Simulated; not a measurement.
NbAs (NbAs type, space group I4_1md)

```xyz
4
Lattice="-1.7368 1.7368 5.8744 1.7368 -1.7368 5.8744 1.7368 1.7368 -5.8744" Properties=species:S:1:pos:R:3 pbc="T T T"
Nb     0.0000     0.0000    11.7357
Nb     0.0000     1.7368     2.9241
As     0.0000     0.0000     4.9005
As     1.7368     0.0000     1.9633
```

The slice is a (1 0 -1) plane (indices of the conventional cell) through the point (0.167, 0.667, 0.500) (fractional), spanned by u = [101] and v = [121] in vectors of this cell: u (3.47 Å) and v (12.25 Å, at 90° to u). It covers one period; positions are fractions (u, v).

Computed with PBE (plane waves to 420 eV, PAW, scalar-relativistic). k mesh 19×19×19. Inside the PAW spheres the values are not all-electron values, and peaks at nuclei hang on which shells count as valence. At this level the bands of NbAs touch or barely overlap. NbAs is run without spin polarisation. NbAs was relaxed with its symmetry unable to fall. Relaxed NbAs has the space group of a phase filed in the COD or a table of measured cells, and wasn't matched to it further.

Q: Sketch the valence electron density on this plane as a map.

A: 
| v \ u | 0.00 | 0.11 | 0.22 | 0.33 | 0.44 | 0.56 | 0.67 | 0.78 | 0.89 |
|---|---|---|---|---|---|---|---|---|---|
| 0.88 | -0.6 | -0.6 | -0.8 | -0.9 | -0.9 | -0.9 | -0.9 | -0.8 | -0.6 |
| 0.75 | -0.6 | -0.6 | -0.5 | -0.3 | -0.2 | -0.2 | -0.3 | -0.5 | -0.6 |
| 0.62 | -0.7 | -0.8 | -0.8 | -0.9 | -0.9 | -0.9 | -0.9 | -0.8 | -0.8 |
| 0.50 | -0.8 | -0.6 | -0.3 | 0.6 | 1.4 | 1.4 | 0.6 | -0.3 | -0.6 |
| 0.38 | -0.9 | -0.9 | -0.8 | -0.7 | -0.6 | -0.6 | -0.7 | -0.8 | -0.9 |
| 0.25 | -0.1 | -0.2 | -0.4 | -0.6 | -0.6 | -0.6 | -0.6 | -0.4 | -0.2 |
| 0.12 | -0.9 | -0.9 | -0.9 | -0.8 | -0.8 | -0.8 | -0.8 | -0.9 | -0.9 |
| 0.00 | 1.5 | 1.1 | 0.0 | -0.5 | -0.8 | -0.8 | -0.5 | 0.0 | 1.1 |

Values: log₁₀ of the valence density in e/Å³. The scale is logarithmic, as a density can span decades between atoms and voids.
